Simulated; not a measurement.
A run. Input:

Input:
```yaml
crystal:
  lattice:
    - [-2.80955, 2.80955, 5.513]
    - [2.80955, -2.80955, 5.513]
    - [2.80955, 2.80955, -5.513]
  atoms:
    - { symbol: Cu, position: [0.0, 0.0, 0.0] }
    - { symbol: Cu, position: [0.75, 0.25, 0.5] }
    - { symbol: Ga, position: [0.5, 0.5, 0.0] }
    - { symbol: Ga, position: [0.25, 0.75, 0.5] }
    - { symbol: Se, position: [0.375, 0.37562, 0.50062] }
    - { symbol: Se, position: [0.62438, 0.125, 0.99938] }
    - { symbol: Se, position: [0.875, 0.87438, 0.49938] }
    - { symbol: Se, position: [0.12562, 0.625, 0.00062] }
kpoints:
  mp_grid: { grid: [6, 6, 6] }
basis: { xc_grid: 2 }
hamiltonian:
  xc: pbesol
  pseudopotentials: { kind: paw }
scf:
  occupations: { method: gaussian, width: 0.05 }
relax:
  f_tol: 0.02
  max_steps: 150
  cell: {}
output: { eigenvalues: true }
```

Output (shortened):

```
Pseudopotential: Cu, paw, valence charge 19
Pseudopotential: Ga, paw, valence charge 13
Pseudopotential: Se, paw, valence charge 16
Functional definition: PBEsol
Crystal: 8 atoms, lattice volume = 174.069 Å³
Basis set: ecut = 420 eV, 3451 PW (Γ), exchange–correlation on 96×96×96 points (8 copies of the dense FFT grid, shifted against one another)
Bands: 77, of which v1, the nominal top of the filled ones, is band 64 counted from 1 (63 counted from 0)
Symmetry: 8 space group operations
Space group: I-42d (ITA 122), of the structure as read, at distance tolerance 5.6e-5 Å
k-points: 30 of 216 (time reversal used)
SCF iter   1: F=—  HF=-42364.391707 eV  |F-HF|=—  |Δ(HF+E_count)|=         —  Δρ=8.85e-3  dr2=9.25e-2  ethr=1.77e-3  ⟨swp⟩=5.9  Hψ=8118  notcnv=0  defer=4
preconditioner: auto → Resta (q_TF=auto, 2.592 Å⁻¹)
SCF iter   2: F=—  HF=-42364.394379 eV  |F-HF|=—  |Δ(HF+E_count)|=   2.67e-3  Δρ=8.63e-3  dr2=8.44e-2  ethr=7.23e-5  ⟨swp⟩=2.0  Hψ=4761  notcnv=0  defer=219
SCF iter   3: F=—  HF=-42364.374174 eV  |F-HF|=—  |Δ(HF+E_count)|=   2.02e-2  Δρ=1.77e-3  dr2=4.57e-3  ethr=6.59e-5  ⟨swp⟩=2.0  Hψ=4122  notcnv=0  defer=219
SCF iter   4: F=—  HF=-42364.373466 eV  |F-HF|=—  |Δ(HF+E_count)|=   7.07e-4  Δρ=3.94e-4  dr2=3.75e-4  ethr=3.57e-6  ⟨swp⟩=2.0  Hψ=2651  notcnv=0  defer=219
SCF iter   5: F=—  HF=-42364.373491 eV  |F-HF|=—  |Δ(HF+E_count)|=   2.45e-5  Δρ=2.26e-4  dr2=6.76e-5  ethr=2.93e-7  ⟨swp⟩=2.0  Hψ=3171  notcnv=0  defer=219
SCF iter   6: F=—  HF=-42364.373466 eV  |F-HF|=—  |Δ(HF+E_count)|=   2.54e-5  Δρ=7.60e-5  dr2=9.81e-6  ethr=5.28e-8  ⟨swp⟩=2.0  Hψ=3171  notcnv=0  defer=219
SCF iter   7: F=—  HF=-42364.373465 eV  |F-HF|=—  |Δ(HF+E_count)|=   6.72e-7  Δρ=3.36e-5  dr2=1.85e-6  ethr=7.67e-9  ⟨swp⟩=3.0  Hψ=3851  notcnv=0  defer=219
SCF iter   8: F=—  HF=-42364.373466 eV  |F-HF|=—  |Δ(HF+E_count)|=   1.19e-6  Δρ=9.94e-6  dr2=2.14e-7  ethr=1.45e-9  ⟨swp⟩=2.1  Hψ=2929  notcnv=0  defer=219
SCF iter   9: F=-42364.373466 eV  HF=-42364.373466 eV  |F-HF|=3.83e-9  |Δ(HF+E_count)|=   2.88e-8  Δρ=1.96e-6  dr2=3.62e-9  ethr=7.81e-11  ⟨swp⟩=9.5  Hψ=10790  notcnv=0
SCF 1 converged in 9 iterations: F = -42364.373466 eV  dr2 = 3.62e-9
relax step   1: F+E_penalty+E_count = -42364.37346611 eV  Δ(F+E_penalty+E_count) = +0.000e0 eV  max|allowed force component| = 4.314e-1 eV/Å  Δτ_max = 0.0000 Å  P = -0.689 GPa  Ω = 174.069 Å³  (9 SCF iters, dr2 threshold 1.00e-7 eV, accepted)
Crystal: 8 atoms, lattice volume = 172.740 Å³
iter 1 solved again at ethr=1.24e-5 eV; its pass at ethr=3.10e-3 eV (dr2=1.59e-2 eV) is discarded
SCF iter   1: F=—  HF=-42364.419626 eV  |F-HF|=—  |Δ(HF+E_count)|=         —  Δρ=3.95e-3  dr2=1.85e-2  ethr=1.24e-5  ⟨swp⟩=2.4  Hψ=9437  notcnv=0
preconditioner: auto → Resta (q_TF=auto, 2.595 Å⁻¹)
SCF iter   2: F=—  HF=-42364.418792 eV  |F-HF|=—  |Δ(HF+E_count)|=   8.34e-4  Δρ=3.08e-3  dr2=1.02e-2  ethr=1.24e-5  ⟨swp⟩=2.0  Hψ=4621  notcnv=0
SCF iter   3: F=—  HF=-42364.416296 eV  |F-HF|=—  |Δ(HF+E_count)|=   2.50e-3  Δρ=1.33e-3  dr2=1.90e-3  ethr=7.95e-6  ⟨swp⟩=2.0  Hψ=4311  notcnv=0
SCF iter   4: F=—  HF=-42364.415955 eV  |F-HF|=—  |Δ(HF+E_count)|=   3.41e-4  Δρ=2.78e-4  dr2=8.43e-5  ethr=1.48e-6  ⟨swp⟩=2.0  Hψ=2823  notcnv=0
SCF iter   5: F=—  HF=-42364.415936 eV  |F-HF|=—  |Δ(HF+E_count)|=   1.94e-5  Δρ=1.01e-4  dr2=1.42e-5  ethr=6.59e-8  ⟨swp⟩=2.0  Hψ=3990  notcnv=0
SCF iter   6: F=—  HF=-42364.415929 eV  |F-HF|=—  |Δ(HF+E_count)|=   6.81e-6  Δρ=2.51e-5  dr2=1.36e-6  ethr=1.11e-8  ⟨swp⟩=2.0  Hψ=3337  notcnv=0
SCF iter   7: F=-42364.415929 eV  HF=-42364.415930 eV  |F-HF|=2.96e-7  |Δ(HF+E_count)|=   6.59e-7  Δρ=2.12e-5  dr2=6.15e-7  ethr=6.25e-10  ⟨swp⟩=6.0  Hψ=10001  notcnv=0
SCF 2 converged in 7 iterations: F = -42364.415929 eV  dr2 = 6.15e-7
relax step   2: F+E_penalty+E_count = -42364.41592921 eV  Δ(F+E_penalty+E_count) = -4.246e-2 eV  max|allowed force component| = 1.516e-1 eV/Å  Δτ_max = 0.0317 Å  P = -0.343 GPa  Ω = 172.740 Å³  energy of the carried Pulay correction = +3.145e-4 eV  (7 SCF …
Crystal: 8 atoms, lattice volume = 171.910 Å³
Basis set: ecut = 420 eV, 3411 PW (Γ), exchange–correlation on 96×96×96 points (8 copies of the dense FFT grid, shifted against one another)
iter 1 solved again at ethr=2.76e-6 eV; its pass at ethr=3.10e-3 eV (dr2=3.53e-3 eV) is discarded
SCF iter   1: F=—  HF=-42364.423652 eV  |F-HF|=—  |Δ(HF+E_count)|=         —  Δρ=1.83e-3  dr2=3.94e-3  ethr=2.76e-6  ⟨swp⟩=2.0  Hψ=9575  notcnv=0
preconditioner: auto → Resta (q_TF=auto, 2.597 Å⁻¹)
SCF iter   2: F=—  HF=-42364.423549 eV  |F-HF|=—  |Δ(HF+E_count)|=   1.03e-4  Δρ=1.46e-3  dr2=2.29e-3  ethr=2.76e-6  ⟨swp⟩=2.0  Hψ=4244  notcnv=0
SCF iter   3: F=—  HF=-42364.422981 eV  |F-HF|=—  |Δ(HF+E_count)|=   5.68e-4  Δρ=5.90e-4  dr2=3.76e-4  ethr=1.79e-6  ⟨swp⟩=2.0  Hψ=4170  notcnv=0
SCF iter   4: F=—  HF=-42364.422858 eV  |F-HF|=—  |Δ(HF+E_count)|=   1.24e-4  Δρ=1.18e-4  dr2=1.73e-5  ethr=2.93e-7  ⟨swp⟩=2.0  Hψ=2823  notcnv=0
SCF iter   5: F=—  HF=-42364.422866 eV  |F-HF|=—  |Δ(HF+E_count)|=   8.45e-6  Δρ=4.86e-5  dr2=3.61e-6  ethr=1.35e-8  ⟨swp⟩=2.0  Hψ=3963  notcnv=0
SCF iter   6: F=-42364.422865 eV  HF=-42364.422865 eV  |F-HF|=1.39e-7  |Δ(HF+E_count)|=   1.47e-6  Δρ=1.12e-5  dr2=3.24e-7  ethr=6.25e-10  ⟨swp⟩=6.1  Hψ=9903  notcnv=0
SCF 3 converged in 6 iterations: F = -42364.422865 eV  dr2 = 3.24e-7
relax step   3: F+E_penalty+E_count = -42364.42286501 eV  Δ(F+E_penalty+E_count) = -6.936e-3 eV  max|allowed force component| = 3.742e-2 eV/Å  Δτ_max = 0.0133 Å  P = -0.049 GPa  Ω = 171.910 Å³  energy of the carried Pulay correction = +5.122e-4 eV  (6 SCF …
Crystal: 8 atoms, lattice volume = 171.758 Å³
iter 1 solved again at ethr=2.61e-7 eV; its pass at ethr=3.10e-3 eV (dr2=3.34e-4 eV) is discarded
SCF iter   1: F=—  HF=-42364.423482 eV  |F-HF|=—  |Δ(HF+E_count)|=         —  Δρ=5.49e-4  dr2=3.51e-4  ethr=2.61e-7  ⟨swp⟩=2.0  Hψ=9169  notcnv=0
preconditioner: auto → Resta (q_TF=auto, 2.598 Å⁻¹)
SCF iter   2: F=—  HF=-42364.423484 eV  |F-HF|=—  |Δ(HF+E_count)|=   2.07e-6  Δρ=4.19e-4  dr2=1.88e-4  ethr=2.61e-7  ⟨swp⟩=2.0  Hψ=4230  notcnv=0
SCF iter   3: F=—  HF=-42364.423443 eV  |F-HF|=—  |Δ(HF+E_count)|=   4.13e-5  Δρ=1.98e-4  dr2=4.20e-5  ethr=1.47e-7  ⟨swp⟩=2.0  Hψ=4172  notcnv=0
SCF iter   4: F=—  HF=-42364.423362 eV  |F-HF|=—  |Δ(HF+E_count)|=   8.08e-5  Δρ=4.53e-5  dr2=2.27e-6  ethr=3.28e-8  ⟨swp⟩=2.1  Hψ=2837  notcnv=0
SCF iter   5: F=—  HF=-42364.423363 eV  |F-HF|=—  |Δ(HF+E_count)|=   9.78e-7  Δρ=1.46e-5  dr2=3.21e-7  ethr=1.77e-9  ⟨swp⟩=2.0  Hψ=3885  notcnv=0
SCF iter   6: F=-42364.423363 eV  HF=-42364.423363 eV  |F-HF|=1.70e-8  |Δ(HF+E_count)|=   1.13e-7  Δρ=3.55e-6  dr2=3.39e-8  ethr=6.84e-11  ⟨swp⟩=4.9  Hψ=8381  notcnv=0
SCF 4 converged in 6 iterations: F = -42364.423363 eV  dr2 = 3.39e-8
relax step   4: F+E_penalty+E_count = -42364.42336285 eV  Δ(F+E_penalty+E_count) = -4.978e-4 eV  max|allowed force component| = 6.749e-4 eV/Å  Δτ_max = 0.0045 Å  P = +0.002 GPa  Ω = 171.758 Å³  energy of the carried Pulay correction = +5.486e-4 eV  (6 SCF …
Crystal: 8 atoms, lattice volume = 171.758 Å³
iter 1 solved again at ethr=1.38e-7 eV; its pass at ethr=3.10e-3 eV (dr2=1.76e-4 eV) is discarded
SCF iter   1: F=—  HF=-42364.422857 eV  |F-HF|=—  |Δ(HF+E_count)|=         —  Δρ=2.08e-5  dr2=1.46e-7  ethr=1.38e-7  ⟨swp⟩=3.0  Hψ=14300  notcnv=0
preconditioner: auto → Resta (q_TF=auto, 2.598 Å⁻¹)
SCF iter   2: F=—  HF=-42364.422802 eV  |F-HF|=—  |Δ(HF+E_count)|=   5.51e-5  Δρ=2.41e-5  dr2=6.00e-7  ethr=1.14e-10  ⟨swp⟩=2.7  Hψ=4557  notcnv=0
SCF iter   3: F=—  HF=-42364.422802 eV  |F-HF|=—  |Δ(HF+E_count)|=   9.69e-8  Δρ=2.06e-5  dr2=4.06e-7  ethr=1.14e-10  ⟨swp⟩=2.0  Hψ=4230  notcnv=0
SCF iter   4: F=—  HF=-42364.422802 eV  |F-HF|=—  |Δ(HF+E_count)|=   1.05e-7  Δρ=3.85e-6  dr2=1.70e-8  ethr=1.14e-10  ⟨swp⟩=2.0  Hψ=4230  notcnv=0
SCF iter   5: F=—  HF=-42364.422802 eV  |F-HF|=—  |Δ(HF+E_count)|=   1.47e-9  Δρ=1.02e-6  dr2=1.74e-9  ethr=1.33e-11  ⟨swp⟩=2.0  Hψ=2713  notcnv=0
SCF iter   6: F=—  HF=-42364.422802 eV  |F-HF|=—  |Δ(HF+E_count)|=   1.52e-9  Δρ=7.25e-7  dr2=8.45e-10  ethr=1.36e-12  ⟨swp⟩=2.0  Hψ=3390  notcnv=0
SCF iter   7: F=-42364.422802 eV  HF=-42364.422802 eV  |F-HF|=4.37e-11  |Δ(HF+E_count)|=  2.40e-10  Δρ=1.83e-7  dr2=5.71e-11  ethr=1.00e-12  ⟨swp⟩=3.4  Hψ=10332  notcnv=0
SCF 5 converged in 7 iterations: F = -42364.422802 eV  dr2 = 5.71e-11
relax step   5: F+E_penalty+E_count = -42364.42280218 eV  Δ(F+E_penalty+E_count) = +5.607e-4 eV  max|allowed force component| = 5.814e-4 eV/Å  Δτ_max = 0.0000 Å  P = +0.003 GPa  Ω = 171.758 Å³  stress off target by 5.85e-3 GPa  SCF on the basis re-selected at …
basis re-selected at this cell: Δ(F+E_penalty+E_count) = +5.607e-4 eV, ΔP = +0.001 GPa vs the last step
the relaxation is at rest under the 8 symmetry operations that the run kept from its start: a minimum is not shown …
SCF converged after 7 iterations
Free energy (F): -42364.422802 eV
Harris-Foulkes:  -42364.422802 eV  (|F-HF|=4.37e-11)
Internal energy: -42364.422743 eV  (E = F + TS)
E sigma→0 (E₀):  -42364.422772 eV
Entropy (-TS):   -0.000059 eV (-0.007 meV/atom)
Fermi energy:    8.961529 eV
--- Per-component energies (eV) ---
  E_band       = -2617.375486
  E_kinetic    = 1307.909650
  E_local      = -24881.983563  (includes V_loc(G=0)·N_el)
  E_nonlocal   = -716.365338
  E_hartree    = 11644.931649
  E_xc         = -726.295486
  E_vxc        = -736.779766  (∫ρ·V_xc dr)
  E_paw        = -14639.640205  (= ΣΔE_a)
  E_vpaw       = -880.017948  (= ΣTr[D̂ρ^β])
  E_aug_tail   = -0.002072  (compensation charges beyond the density's cutoff)
  E_ewald      = -14359.149539
  E_core_change = 6.172162  (= ΣΔE_core)
  E_smearing   = -0.000059  (= −TS)
  E_closure    =  0.000000  (closes the sum)
  Σ components = -42364.422802   (vs F -42364.422802, Δ=0.00e0)
  [band-id]    e_kinetic+e_local+e_nonlocal+2·e_hartree+e_vxc+e_vpaw+e_augmentation_tail = -2617.375738   (vs E_band -2617.375486, Δ=-2.53e-4)
--- Forces (eV/Å), atoms counted from 1 ---
  atom   1  Cu     0.00000000     0.00000000     0.00000000
  atom   2  Cu     0.00000000     0.00000000     0.00000000
  atom   3  Ga     0.00000000     0.00000000     0.00000000
  atom   4  Ga     0.00000000     0.00000000     0.00000000
  atom   5  Se     0.00058143     0.00000000     0.00000000
  atom   6  Se     0.00000000    -0.00058143     0.00000000
  atom   7  Se    -0.00058143     0.00000000     0.00000000
  atom   8  Se     0.00000000     0.00058143     0.00000000
  max |Σ_I F_I| component: 9.96e-17 eV/Å
--- Stress (GPa, compression-positive) ---
        0.001072       0.000000       0.000000
        0.000000       0.001072       0.000000
        0.000000       0.000000       0.005849
  P = ⅓ Tr σ = 0.0027 GPa (0.027 kbar)
--- Band table (eV; the first three rows and the last of 30) ---
  k-point 0: bands = ["-102.6870", "-102.6869", "-60.2525", "-60.2524", "-60.2292", "-60.2292", "-60.2292", "-60.2292", "-39.2321", "-39.2320", "-39.2320", "-39.2320", "-39.2304", "-39.2303", "-39.2300", "-39.2300", "-39.1752", "-39.1750", "-39.1750", …
  k-point 1: bands = ["-102.6869", "-102.6869", "-60.2525", "-60.2524", "-60.2292", "-60.2292", "-60.2292", "-60.2291", "-39.2321", "-39.2321", "-39.2320", "-39.2320", "-39.2303", "-39.2302", "-39.2300", "-39.2300", "-39.1752", "-39.1750", "-39.1750", …
  k-point 2: bands = ["-102.6869", "-102.6869", "-60.2525", "-60.2524", "-60.2292", "-60.2292", "-60.2292", "-60.2292", "-39.2321", "-39.2321", "-39.2320", "-39.2320", "-39.2302", "-39.2302", "-39.2301", "-39.2301", "-39.1751", "-39.1750", "-39.1750", …
  k-point 29: bands = ["-102.6869", "-102.6869", "-60.2525", "-60.2525", "-60.2292", "-60.2292", "-60.2291", "-60.2291", "-39.2321", "-39.2321", "-39.2320", "-39.2320", "-39.2303", "-39.2303", "-39.2300", "-39.2300", "-39.1751", "-39.1751", "-39.1750", …
--- Relaxed structure (4 steps of the walk, 4 accepted, 1 SCFs on fresh bases) ---
  F+E_penalty+E_count = -42364.42280218 eV   max|allowed force component| = 5.814e-4 eV/Å   (the final SCF, on the basis selected at the relaxed cell)
  cell:  # Å, volume = 171.7579 Å³
    - [-2.7848001027713822, 2.7848001027713822, 5.536927040281529]
    - [2.7848001027713822, -2.7848001027713822, 5.536927040281529]
    - [2.7848001027713822, 2.7848001027713822, -5.536927040281529]
  atoms:
    - { symbol: Cu, position: [1.5435954832418012e-19, -1.5435954832418058e-19, 0.0] }
    - { symbol: Cu, position: [0.75, 0.24999999999999997, 0.49999999999999994] }
    - { symbol: Ga, position: [0.5, 0.5, 0.0] }
    - { symbol: Ga, position: [0.24999999999999997, 0.75, 0.49999999999999994] }
    - { symbol: Se, position: [0.375, 0.3668205852767484, 0.4918205852767483] }
    - { symbol: Se, position: [0.6331794147232517, 0.12499999999999994, 1.0081794147232517] }
    - { symbol: Se, position: [0.875, 0.8831794147232517, 0.5081794147232516] }
    - { symbol: Se, position: [0.11682058527674843, 0.625, -0.008179414723251649] }
```

Cost: roughly 2.2 core-minutes on shared cores.

The PBEsol relaxation kept the symmetry of its start. The run is not spin-polarised. Spin–orbit coupling is left out wherever it is not named.

Potentials: the later of the program's two PAW sets.

The program is a plane-wave DFT code.
